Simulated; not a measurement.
Given:

GdBr:
```
GdBr
1.0
    3.84787     0.00000     0.00000
   -1.92394     3.33236     0.00000
    0.00000     0.00000     9.96901
Gd Br
2 2
Cartesian
  1.92394   1.11079   8.55794
  0.00000   2.22157   1.41107
  1.92394   1.11079   3.33648
  0.00000   2.22157   6.63253
```
The run is spin-polarised.

This is the r²SCAN+D4-relaxed structure.

**Question.** All from r²SCAN+D4 in a plane-wave PAW code, unless another level is named. Estimate the magnetic order.

**Answer.** ferromagnetic.

**Question.** Give the Bader charges.

**Answer.** Gd +0.73, Br -0.73 e.

Space group P-3m1. The workflow started from a Materials Project entry (that database holds measured and hypothetical structures alike); the Crystallography Open Database copy checked does not list it. Its standing as an ambient phase is unchecked. Symmetry was held in the r²SCAN+D4 relaxation; its stability against distortions is not shown here. Spin order of the final state: ferromagnetic, the lower of 2 collinear starts compared on coarse meshes. The other start, with antiparallel Gd moments, ended in an uneven state (Gd -6.88 and +8.36 μB), so a compensated antiferromagnet was not compared, and ferromagnetic order is not a proven ground state. Caveat: open 4f shells can settle in a state that is not the lowest. Other orbital occupations within this spin state were not tried. No Hubbard U is applied. Spin–orbit coupling is left out wherever it is not named.

Potentials: the later of the program's two PAW sets.
